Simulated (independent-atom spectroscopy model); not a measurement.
Peak areas are calculated for a homogeneous solid (computed cross sections, dipole angular factors, TPP-2M paths, tabulated binding energies of the elements, no chemical shifts). The TPP-2M gap parameter is set to 0, which shortens the paths if the solid is an insulator. At this photon energy non-dipole terms are ignored and TPP-2M is extrapolated. Listed are full shells bound by more than 14 eV, with kinetic energy above 150 eV and area above 1 % of the strongest (a doublet is listed only if both partners pass the cuts on binding and kinetic energy, and then whole if its stronger partner passes 1 %); Auger lines and the 2s levels of N, O and F are left out, and shallow levels are bands in real solids. Conditions: photon energy 5414.7 eV, 90° between source and analyser; density 2.625 g/cm³.

Task: Every element of the compound shows at least one peak. Which elements are present, and in what ratio?

```
binding energy (eV)  relative intensity
               18.0                 1.2
               44.3                 2.6
              141.2                 3.6
              146.2                 1.9
              200.0                 2.2
              202.0                 1.1
              204.7                 4.6
              270.0                11.0
              346.2                 5.6
              349.7                 2.9
              438.4                18.9
             1323.6                22.8
             1359.1                12.3
             1527.0                23.0
             2822.0                96.6
             4038.5               100.0
```

In this model the signal per atom, relative to the largest, is 0.966 for the peak at 2822.0, 1.00 for the peak at 4038.5, 0.689 for the peak at 1527.0.

Result: Ca₃AsCl₃. Assignments: 18.0 Cl 3s, 44.3 Ca 3s, 141.2 As 3p3/2, 146.2 As 3p1/2, 200.0 Cl 2p3/2, 202.0 Cl 2p1/2, 204.7 As 3s, 270.0 Cl 2s, 346.2 Ca 2p3/2, 349.7 Ca 2p1/2, 438.4 Ca 2s, 1323.6 As 2p3/2, 1359.1 As 2p1/2, 1527.0 As 2s, 2822.0 Cl 1s, 4038.5 Ca 1s. Intensity over signal per atom gives Cl 96.6/0.966 ≈ 100, Ca 100.0/1.00 ≈ 100, As 23.0/0.689 ≈ 33, in the ratio 3 : 3 : 1.
